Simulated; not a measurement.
CdO (rock salt)

```
CELL_PARAMETERS angstrom
      0.00000     2.35411     2.35411
      2.35411     0.00000     2.35411
      2.35411     2.35411     0.00000
ATOMIC_POSITIONS crystal
  O  0.00000 0.00000 0.00000
  Cd 0.50000 0.50000 0.50000
```

Grid over V/V₀ and (c/a)/(c/a)₀, subscript 0 meaning the relaxed cell; the conventional c axis lies along z; no internal relaxation.

Level of theory: r2SCAN (plane waves to 500 eV, PAW, scalar-relativistic). k mesh 12×12×12 (Γ-centred), Fermi-Dirac smearing 0.05 eV. E stands for the smeared free energy. CdO was relaxed with its symmetry unable to fall. The PAW data are the program's earlier set. The zero of ΔE is the relaxed starting cell.

Question: What ΔE (kJ/mol of atoms) does the calculation give at all points of the grid V/V₀ = 0.960, 0.973, 0.987, 1.000, 1.013, 1.027, 1.040 by (c/a)/(c/a)₀ = 0.920, 0.947, 0.973, 1.000, 1.027, 1.053, 1.080?

Answer: ΔE (kJ/mol of atoms), with V/V₀ across and (c/a)/(c/a)₀ down:

| (c/a)/(c/a)₀ \ V/V₀ | 0.960 | 0.973 | 0.987 | 1.000 | 1.013 | 1.027 | 1.040 |
|---|---|---|---|---|---|---|---|
| 0.920 | 3.68 | 2.91 | 2.38 | 2.09 | 2.01 | 2.13 | 2.43 |
| 0.947 | 2.14 | 1.48 | 1.06 | 0.88 | 0.90 | 1.12 | 1.52 |
| 0.973 | 1.28 | 0.69 | 0.34 | 0.21 | 0.29 | 0.57 | 1.02 |
| 1.000 | 1.01 | 0.44 | 0.11 | 0.00 | 0.10 | 0.39 | 0.86 |
| 1.027 | 1.26 | 0.67 | 0.32 | 0.19 | 0.28 | 0.55 | 1.01 |
| 1.053 | 1.98 | 1.33 | 0.92 | 0.75 | 0.78 | 1.01 | 1.42 |
| 1.080 | 3.13 | 2.39 | 1.90 | 1.64 | 1.59 | 1.74 | 2.07 |

(Under strain, the slope of the energy per volume gives the stress and its curvature an elastic modulus.)
